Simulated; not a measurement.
BN:
```xyz
2
Lattice="2.3118 0.0000 0.0000 0.0000 2.3118 0.0000 0.0000 0.0000 2.3118" Properties=species:S:1:pos:R:3 pbc="T T T"
B      0.0000     0.0000     0.0000
N      1.1559     1.1559     1.1559
```

A property workflow with r²SCAN (plane waves, PAW), all on one shared machine, so costs are rough. They are CPU times relative to one bare SCF run on the 17×17×17 mesh, and much of their spread comes from the meshes listed.

| step | k-mesh, cutoff | relative cost |
|---|---|---|
| first relaxation (coarse mesh) | 11×11×11, 500 eV | (withheld) |
| final relaxation | 17×17×17, 500 eV | 4 |
| SCF, bands and DOS | 17×17×17, 500 eV | 4 |
| elastic tensor (finite strains) | 37×37×37, 500 eV | (withheld) |
| Bader charges | 17×17×17, 500 eV | (withheld) |
| six volumes for the equation of state | 17×17×17, 500 eV | 6 |

### Question
Estimate the withheld costs.

### Answer

- elastic tensor (finite strains), relative cost: 100
- first relaxation (coarse mesh), relative cost: 4
- Bader charges, relative cost: 6

Space group Pm-3m (CsCl type). The start of the workflow was typed in or built on a structure type; neither database checked (COD, Materials Project) lists it. It is not the phase usual at ambient conditions (hexagonal BN, space group No. 194). The r²SCAN relaxation kept the symmetry of its start. At this level the phase is mechanically unstable. Its formation energy is positive at this level. As this level gives no gap, shear constants depend on the k-mesh and smearing (Fermi–Dirac, 0.1 eV here).

Potentials: the later of the program's two PAW sets.
